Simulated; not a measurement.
The computed numbers are results of PBE, scalar-relativistic (no spin polarisation) in a plane-wave PAW code at 600 eV, 10×10×6 k-mesh, Gaussian smearing of 0.05 eV. The datasets are the program's generated set soft_2.

A crystal of composition XSe, relaxed at this level of theory, gives this pattern between 10° and 80°.

Cu Kα1 powder pattern (kinematic, no thermal factors).
2θ (°) (relative intensity): 23.29 (1), 23.39 (11), 26.11 (100), 33.25 (55), 40.93 (39), 42.82 (28), 47.68 (11), 47.84 (8), 49.20 (19), 53.71 (14), 60.72 (10), 64.74 (21), 65.86 (16), 66.13 (8), 69.67 (13), 74.54 (7), 75.84 (11), 79.38 (3), 79.71 (5)

Question: Which lattice and cell does the pattern come from?

Answer: Hexagonal, space group P6_3/mmc (No. 194), a = 4.406 Å, b = 4.406 Å, c = 7.599 Å, α = 90.00°, β = 90.00°, γ = 120.00°. The line positions fix the lattice at most, not the space group, and lines under 1 % of the strongest aren't listed; this is the group of the computed cell.

The calculation on XSe, where X is one element, gave:

```json
{
 "Band gap": "zero (metallic)",
 "Density of states at the Fermi level": "0.57 states/(eV·atom)",
 "Bader charges": "X 1.50; Se -1.50 e",
 "f electrons (orthogonalised atomic orbitals)": "X 0.44",
 "Formation energy from the elements (0 K, uncorrected)": "-1.83 eV/atom",
 "Bulk modulus (Birch–Murnaghan)": "59 GPa",
 "Pressure derivative B0′": "4.0"
}
```

Sites: X on 2c, Se on 2a.

Question: Which element is X?
A. Ac
B. Fr
C. Ra
D. Th

Answer: A. X is Ac, so the compound is AcSe.

This is a trial structure made by placing the elements on a prototype's sites, so it needn't be the stable form.

For elements this heavy, spin–orbit coupling would shift levels and gaps; it isn't included here.

Wall-clock times with 4 atoms in the input, where recorded: PBE fixed-volume relaxation (7 runs), 84 s to 2 min each; PBE single point, 2.9 min. They ran on 2 threads (processor not recorded). Each time covers all that its run computed. The program was a development build.
